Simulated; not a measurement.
Crystal: AlOs, CsCl type, 2 atoms in the cell.

These are results of a development build, HSE06, plane waves, PAW datasets (generated soft set 1), not measurements.

Cutoff 420 eV; exchange singularity: regularized; k-mesh 4×4×4 Γ-centred; Fermi–Dirac smearing of 0.1 eV; no spin polarisation; no spin–orbit coupling.

The fit to the energies gives V₀ = 13.235 Å³/atom (a₀ = 2.980 Å), B₀ = 262 GPa, B₀′ = 4.31.

Q: What pressure does the program print at V = 13.910 Å³/atom, and how far above the lowest computed point (V = 13.083 Å³/atom) does the energy lie?

A: -11.71 GPa and 24.32 meV/atom. All points:

```json
{"V (Å³/atom)": "12.670", "a (Å)": "2.9372", "E − E(min) (meV/atom)": "19.83", "P (GPa)": "12.54"}
{"V (Å³/atom)": "13.083", "a (Å)": "2.9688", "E − E(min) (meV/atom)": "0.00", "P (GPa)": "3.09"}
{"V (Å³/atom)": "13.496", "a (Å)": "2.9997", "E − E(min) (meV/atom)": "2.63", "P (GPa)": "-4.92"}
{"V (Å³/atom)": "13.910", "a (Å)": "3.0300", "E − E(min) (meV/atom)": "24.32", "P (GPa)": "-11.71"}
{"V (Å³/atom)": "14.323", "a (Å)": "3.0597", "E − E(min) (meV/atom)": "62.13", "P (GPa)": "-17.44"}
```

The stress includes the program's correction for the finite plane-wave basis.

The k-mesh is coarse, so these values belong to this mesh and can lie far from the converged ones.
